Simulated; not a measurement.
The relaxed structure here is a generated cell of WC: the first start was made by placing the elements on the sites of a structure type, and the end was not matched to a known phase here, so it may be hypothetical. Known forms of WC include space group No. 187.

The end point of a relaxation of WC. Space group Cmcm (No. 63). Calculation: r2SCAN (plane waves to 500 eV, PAW, scalar-relativistic).

```xyz
4
Lattice="1.4059 -3.8694 0.0000 1.4059 3.8694 0.0000 0.0000 0.0000 3.8341" Properties=species:S:1:pos:R:3 pbc="T T T"
C      1.4059    -0.8019     0.9585
C      1.4059     0.8019     2.8756
W      1.4059    -2.9850     0.9585
W      1.4059     2.9850     2.8756
```

| Property | Value |
|---|---|
| Volume per atom | 10.43 Å³ |
| Band gap | zero (metallic) |
| Density of states at the Fermi level | about 0.27 states/eV/atom (0.05 eV Fermi–Dirac broadening, 17×17×12 k-mesh) |
| Shortest distances | C–W 2.18 Å; C–C 2.50 Å; W–W 2.61 Å |
| k-mesh | 17×17×12 |

Band energies at high-symmetry points (eV from the Fermi level; labels of this space group; no spin-orbit coupling), from −5 eV up to 1.7 eV:

```json
[
 {"point": "Γ", "energies": "-4.28 -3.12 -2.50 -2.47 -0.20 0.50 1.08"},
 {"point": "Y", "energies": "-4.51 -3.93 -2.58 -2.01 -0.35 -0.13 1.09 1.17"},
 {"point": "C0", "energies": "-4.84 -2.99 -2.38 0.33 0.62"},
 {"point": "Σ0", "energies": "-4.84 -2.99 -2.38 0.33 0.62"},
 {"point": "Z", "energies": "-4.20 -4.20 -4.08 -4.08 -2.95 -2.95"},
 {"point": "A0", "energies": "-3.50 -3.50 -0.72 -0.72 0.55 0.55"},
 {"point": "E0", "energies": "-3.50 -3.50 -0.72 -0.72 0.55 0.55"},
 {"point": "T", "energies": "-4.16 -4.16 -3.37 -3.37 -2.96 -2.96 1.35 1.35"}
]
```

No spin polarisation in the result.

The run could not lose the symmetry of its start: the end is stationary, and may be a saddle point rather than a minimum.
